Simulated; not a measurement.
Given:

Relaxed TaAs (NbAs type, space group I4_1md):

```
CELL_PARAMETERS angstrom
     -1.73159     1.73159     5.86738
      1.73159    -1.73159     5.86738
      1.73159     1.73159    -5.86738
ATOMIC_POSITIONS crystal
  Ta 0.99912 0.99912 0.00000
  Ta 0.74912 0.24912 0.50000
  As 0.41688 0.41688 0.00000
  As 0.16688 0.66688 0.50000
```

In each cell atom 3 (As, nearest neighbour Ta at 2.622 Å; its periodic images, 3.46 Å or more away, move with it) moves by s·(0.707, 0.707, 0.000) (along Cartesian [110]), the rest being held.

All values below come from PBE (plane waves to 420 eV, PAW, scalar-relativistic). k mesh 15×15×15 (Γ-centred), Fermi-Dirac smearing 0.05 eV. Energies are smeared free energies. Left out: 2 of 11 points, with atoms too close for the PAW data. With partly filled bands, energies and forces of such displacements shift with the k mesh and the smearing. At this level the bands of TaAs touch or barely overlap. Spin-orbit coupling is left out, though Ta is heavy. TaAs is run without spin polarisation. TaAs was relaxed with its symmetry unable to fall. The PAW data are the program's earlier set. The zero of ΔE is the undisplaced structure.

The scan covers s from -0.416 to 0.416 Å in 9 points.

**Question.** Is this a single well or a double well?

**Answer.** A single well with its minimum at or next to zero displacement.

**Question.** Is the energy the same for equal positive and negative displacements?

**Answer.** Even: the same for both signs. With its periodic images moving along, the atom's site symmetry in this cell is mm2.

**Question.** What force acts on the atom along the line at s = -0.416 Å?

**Answer.** 6.58 eV/Å.

**Question.** What is the force constant k = d²E/ds² of this move at s = 0?

**Answer.** 11.9 eV/Å².

(A displaced cell: forces are minus the slopes of the energy, force constants its curvatures, and phonons follow from these.)
